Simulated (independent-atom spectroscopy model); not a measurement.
## X-ray reflectivity of ZnSe / La / Si / GaAs

Model calculation of the specular X-ray reflectivity by Parratt recursion with Névot-Croce roughness and Henke factors; no beam divergence or background; θ is the grazing angle of incidence, not 2θ. Photon energy 8047.8 eV; layers from the top.

| layer | density (g/cm³) | thickness (nm) | roughness of its top (nm) |
| --- | --- | --- | --- |
| ZnSe | 4.9 | 4.7 | 0.85 |
| La | 5.75 | 2.81 | 0.48 |
| Si | 2.2 | 56 | 0.64 |
| GaAs | 5.32 | substrate | 0.15 |

```tsv
θ (°)	log₁₀ R
0.07	-0.01
0.09	-0.01
0.11	-0.02
0.13	-0.02
0.15	-0.03
0.17	-0.04
0.19	-0.05
0.21	-0.07
0.23	-0.14
0.25	-0.83
0.27	-0.14
0.29	-0.84
0.31	-0.24
0.33	-1.19
0.35	-0.53
0.37	-0.76
0.39	-1.22
0.41	-0.86
0.43	-1.09
0.45	-1.61
0.47	-1.25
0.49	-1.40
0.51	-2.12
0.53	-1.77
0.55	-1.75
0.57	-2.54
0.59	-2.59
0.61	-2.24
0.63	-2.77
0.65	-3.63
0.67	-2.95
0.69	-3.25
0.71	-3.01
0.73	-2.98
0.75	-4.58
0.77	-3.02
0.79	-2.70
0.81	-3.19
0.83	-3.45
0.85	-2.72
0.87	-2.81
0.89	-3.62
0.91	-3.02
0.93	-2.77
0.95	-3.18
0.97	-3.66
0.99	-2.99
1.01	-3.05
1.03	-3.91
1.05	-3.54
1.07	-3.19
1.09	-3.58
1.11	-4.99
1.13	-3.60
1.15	-3.59
1.17	-4.49
1.19	-4.28
1.21	-3.87
1.23	-4.21
1.25	-4.46
```

The reflectivity stays below one half from 0.33° on. Away from its ends the grid shows 16 minima deeper than 0.02 in log₁₀ R, and log₁₀ R is -4.5 at 1.25°. Above the critical angle this step would barely resolve the fastest fringes.
